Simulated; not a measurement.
A generated cell, not matched to a known phase here, of RbGeBr3: Pnma (No. 62), oP20, AFLOW prototype AB3C_oP20_62_c_cd_a (as in CaTiO3); a = 7.7955 Å, b = 10.9921 Å, c = 7.6807 Å, α = β = γ = 90.00°; Rb 4c (0.045, 0.750, 0.488); Ge 4a (0.000, 0.000, 0.000); Br 4c (0.003, 0.250, 0.053); Br 8d (0.213, 0.027, 0.712). All values below come from r2SCAN (plane waves to 500 eV, PAW, scalar-relativistic). Element references, the lowest calculated here: Ge (Fd-3m), Rb (I4/mmm, not the ambient form), Br (Cmce).

Total energies (eV/atom, σ → 0; comparable only within this code, potentials and settings):

| phase | E (eV/atom) |
|---|---|
| RbGeBr3 (Pnma) | -3193.067 |
| Ge (Fd-3m) | -4302.906 |
| Rb (I4/mmm) | -3277.996 |
| Br (Cmce) | -2792.859 |

### Question
What is the formation energy of this Pnma form of RbGeBr3 from the elements?

### Answer
E_f = -3193.067 − [1 × (-3277.996) + 1 × (-4302.906) + 3 × (-2792.859)] / 5 = -1.17 eV/atom (-5.9 eV per formula unit).

A lower structure of this composition may exist.

Static energies, no anion corrections, no zero-point energy. Values are rounded to 0.01 eV/atom. Not shown to be the ambient phase of their composition (a lower form may be missing, and a cell relaxed within its start's symmetry can be a saddle point): RbGeBr3 (Pnma). The compounds carry no spin polarisation.
